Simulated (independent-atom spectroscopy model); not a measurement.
Simulated: angle-resolved photoelectron peak ratio of a uniform film on a substrate, with effective attenuation lengths from TPP-2M inelastic mean free paths (nominal band gaps) corrected for elastic scattering by the single-scattering albedo, Dirac-Hartree-Slater cross sections, magic-angle geometry in the dipole approximation. Angles are from the surface normal. Film Hf (12.61 g/cm³) on SrTiO₃ (5.12 g/cm³), photon energy 1486.7 eV, peaks Hf 4d5/2 (film) and O 1s (substrate).

Attenuation lengths: 1.86 nm for the film peak in the film, 1.48 nm for the substrate peak in the film and 1.58 nm in the substrate.

Problem. The model is R = R∞·[1 − exp(−d/(L_f cos θ))]/exp(−d/(L_s cos θ)), with L_f and L_s the lengths of the film and substrate peaks in the film, and R∞ = 3.016 the ratio of the two bulk signals. How thick is the film?

| emission angle (°) | film/substrate ratio |
| --- | --- |
| 0 | 5.67 |
| 10 | 5.83 |
| 20 | 6.34 |
| 30 | 7.37 |
| 40 | 9.36 |
| 45 | 11.0 |
| 50 | 13.6 |
| 55 | 17.7 |

Solution. d = 1.7 nm. At normal emission 1 − exp(−d/L_f) = 0.598 and exp(−d/L_s) = 0.318, which gives R ≈ 5.67.
